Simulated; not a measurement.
Task: Monolayer Ta$_{2}$NO$_{2}$ (M2XT2 MXene (mixed sites)-type, P3m1 in the vacuum cell, 5 atoms) is relaxed with r²SCAN+D4 in a plane-wave PAW code. What in-plane lattice and thickness result?

Result: a = 3.009 Å; 4.94 Å between the outermost nuclei.

Electronic character: metallic. Work function: 6.09 from the upper, 4.85 eV from the lower vacuum level. Step of the vacuum level across the layer: 1.23 eV. Magnetic order: ferromagnetic. Net moment: 0.19 μB per atom. Bader charges: O -1.25 to -1.18, Ta +2.05 to +2.27, N -1.88 e.

The layer was typed in or built on a layer type; whether it exists free-standing was not checked. The r²SCAN+D4 relaxation kept the symmetry of its start; whether a distortion lowers the energy is not shown. The final state is ferromagnetic, lower in energy than the antiferromagnetic order tried in a doubled cell, but not a proven ground state. Other orbital occupations within this spin state were not tried. No Hubbard U is applied. Scalar-relativistic: spin–orbit coupling is off unless named, which matters more the heavier the elements.

Potentials: the later of the program's two PAW sets.
